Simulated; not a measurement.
Relaxed-ion elastic tensor of BP (CsCl type, Pm-3m) in GPa (Voigt order), the unnamed program at the r²SCAN level (PAW); density 3.48 g/cm³, 9.96 Å³ per atom.

```
  107    132    132    0.0    0.0    0.0
  132    107    132    0.0    0.0    0.0
  132    132    107    0.0    0.0    0.0
  0.0    0.0    0.0  -46.3    0.0    0.0
  0.0    0.0    0.0    0.0  -46.3    0.0
  0.0    0.0    0.0    0.0    0.0  -46.3
```

Task: Is the crystal mechanically stable?

Result: No: the smallest eigenvalue of C is -46.3 GPa.

The start of the workflow was typed in or built on a structure type; neither database checked (COD, Materials Project) lists it. It is not the phase usual at ambient conditions (space group No. 216). The cell was relaxed with r²SCAN under the symmetry of its start. At this level the phase is mechanically unstable. The volume moved by 19 % from the start of the relaxation. Its formation energy is positive at this level. With a negative eigenvalue of C it isn't metastable either. As this level gives no gap, shear constants depend on the k-mesh and smearing (Fermi–Dirac, 0.1 eV here). On the denser mesh and wider smearing of the elastic run this cell carries a stress of 0.3 GPa.

Potentials: the earlier of the program's two PAW sets. The files were generated under PBE; for other functionals the program regenerates the frozen cores, and for LDA and PBEsol the local potential too.
